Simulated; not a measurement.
**Notes on a calculation: hBN-structured AcS**

Computed with an electronic-structure code (plane waves, PAW, 600 eV cutoff): PBEsol, scalar-relativistic, no spin polarisation, 8×8×4 k-mesh, Gaussian smearing of 0.05 eV. The datasets are the program's generated set soft_2.

The start was a prototype's sites filled with these elements, not a measured cell.

The start:

```xyz
4
Lattice="4.9045 0.0000 0.0000 -2.4522 4.2474 0.0000 0.0000 0.0000 13.0470" Properties=species:S:1:pos:R:3 pbc="T T T"
Ac    0.0000    2.8316    3.2618
Ac    2.4522    1.4158    9.7853
S     0.0000    2.8316    9.7853
S     2.4522    1.4158    3.2618
```

The steps in volume:

```csv
run,level,k-mesh,kind,V (Å³/atom),P (GPa),E − E(final) (meV/atom),gap on the mesh (eV)
1,PBEsol,4×4×2,fixed cell,67.95,-0.8,–,metal
2,PBEsol,4×4×2,"shape and atoms relaxed, volume fixed",67.95,-0.8,–,metal
3,PBEsol,4×4×2,"shape and atoms relaxed, volume fixed",67.57,-0.9,–,metal
4,PBEsol,4×4×2,"shape and atoms relaxed, volume fixed",64.19,-1.1,–,metal
5,PBEsol,4×4×2,"shape and atoms relaxed, volume fixed",60.98,-1.3,–,metal
6,PBEsol,4×4×2,"shape and atoms relaxed, volume fixed",57.93,-1.5,–,metal
7,PBEsol,8×8×4,"shape and atoms relaxed, volume fixed",57.93,-1.7,7.4,metal
8,PBEsol,8×8×4,"shape and atoms relaxed, volume fixed",57.29,-1.8,0.0,metal
```

At this volume the pressure is -1.8 GPa, so the search was stopped short, and this level's equilibrium lies at a smaller volume.

The final structure (symmetry read at 0.01 Å). Symmetry: P6_3/mmc, No. 194, hexagonal system. The conventional cell has a = 4.933 Å, b = 4.933 Å, c = 10.872 Å, α = 90.00°, β = 90.00°, γ = 120.00°. Ac (site symmetry -6m2) is surrounded by 3 S at 2.85 Å. S (site symmetry -6m2) has 3 Ac at 2.85 Å as nearest neighbours. (Shells end 15 % past the nearest neighbour.)

| atom | site | symmetry | x | y | z |
| --- | --- | --- | --- | --- | --- |
| Ac | 2c | -6m2 | 0.3333 | 0.6667 | 0.2500 |
| S | 2d | -6m2 | 0.3333 | 0.6667 | 0.7500 |

At the final geometry the gap, band path included, is zero (metallic). The runs in the table took roughly 9 core-minutes.

**Why it comes out so.**

A formal count (Ac³⁺, S²⁻) leaves 1 electron a formula unit beyond the anions' closed shells. It goes into the bands above the anion p states, which fits the metal found.

For elements this heavy, spin–orbit coupling would shift levels and gaps; it isn't included here.
